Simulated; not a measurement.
Here is the system:

YN:
```
YN
1.0
    0.00000     2.45300     2.45300
    2.45300     0.00000     2.45300
    2.45300     2.45300     0.00000
Y N
1 1
Cartesian
  2.45300   2.45300   2.45300
  0.00000   0.00000   0.00000
```

This is the PBE-relaxed structure.

All from the unnamed program at the PBE level (PAW), unless another level is named. Give the Bader charges.

Y +1.89, N -1.89 e.

Space group Fm-3m (rock salt). Symmetry was held in the PBE relaxation. The run is not spin-polarised.

Potentials: the later of the program's two PAW sets.
